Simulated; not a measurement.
InPt3:
```yaml
crystal:
  lattice:
    - [4.04902, 0.00000, 0.00000]
    - [0.00000, 4.04902, 0.00000]
    - [0.00000, 0.00000, 4.04902]
  atoms:
    - { symbol: Pt, position: [0.50000, 0.50000, 0.00000] }
    - { symbol: Pt, position: [0.00000, 0.50000, 0.50000] }
    - { symbol: Pt, position: [0.50000, 0.00000, 0.50000] }
    - { symbol: In, position: [0.00000, 0.00000, 0.00000] }
```

Relaxed with PBE. Special points in fractions of this cell's reciprocal vectors: Γ (0.000, 0.000, 0.000); X (0.000, 0.500, 0.000); M (0.500, 0.500, 0.000); R (0.500, 0.500, 0.500).

### Question
List the band energies nearest the Fermi level at these points for PBE (plane waves, PAW).

### Answer
In eV from the Fermi level; about four levels below and three above (degenerate sets whole), none deeper than 8.9 eV; points with the same levels are listed once.

| k | below | above |
|---|---|---|
| Γ | -1.91 -1.91 -1.91 -0.79 -0.79 | 0.01 0.44 0.44 0.44 |
| X | -1.89 -1.89 -1.77 -0.70 | 0.47 3.88 5.66 5.66 |
| M | -1.69 -1.50 -1.44 -0.50 | 1.42 1.42 7.02 |
| R | -1.80 -1.80 -1.80 -1.44 -1.44 -0.14 | 0.06 0.06 0.06 |

Space group Pm-3m (Cu3Au type). The workflow started from an entry of the Crystallography Open Database (COD). Its standing as an ambient phase is unchecked. The PBE relaxation kept the symmetry of its start; its stability against distortions is not shown here. The run is not spin-polarised. Scalar-relativistic: spin–orbit coupling is off unless named, which matters more the heavier the elements.

Potentials: the later of the program's two PAW sets.
